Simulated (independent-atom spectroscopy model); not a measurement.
## X-ray reflectivity of Fe / Si

Calculated: specular X-ray reflectivity by Parratt recursion with Névot-Croce roughness and Henke factors; no beam divergence or background; θ is the grazing angle of incidence, not 2θ. Photon energy 8047.8 eV; layers from the top.

```csv
layer,density (g/cm³),thickness (nm),roughness of its top (nm)
Fe,7.42,1.7,0.57
Si,2.33,substrate,0.45
```

```csv
θ (°),log₁₀ R
0.1,-0.04
0.15,-0.06
0.2,-0.10
0.25,-0.71
0.3,-1.07
0.35,-1.30
0.4,-1.48
0.45,-1.63
0.5,-1.76
0.55,-1.87
0.6,-1.98
0.65,-2.09
0.7,-2.18
0.75,-2.28
0.8,-2.37
0.85,-2.46
0.9,-2.56
0.95,-2.65
1,-2.74
1.05,-2.83
1.1,-2.92
1.15,-3.01
1.2,-3.10
1.25,-3.19
1.3,-3.29
1.35,-3.39
1.4,-3.48
1.45,-3.58
1.5,-3.69
1.55,-3.79
1.6,-3.90
1.65,-4.01
1.7,-4.13
1.75,-4.24
1.8,-4.36
1.85,-4.49
1.9,-4.62
1.95,-4.75
2,-4.89
2.05,-5.04
2.1,-5.19
2.15,-5.35
2.2,-5.52
2.25,-5.70
2.3,-5.89
2.35,-6.09
2.4,-6.30
2.45,-6.52
2.5,-6.74
2.55,-6.93
2.6,-7.07
2.65,-7.13
2.7,-7.12
2.75,-7.09
2.8,-7.05
2.85,-7.02
2.9,-7.01
2.95,-7.00
3,-7.00
3.05,-7.02
```

The reflectivity stays below one half from 0.25° on. Away from its ends the grid shows 1 minimum deeper than 0.02 in log₁₀ R, and log₁₀ R is -7.0 at 3.05°.
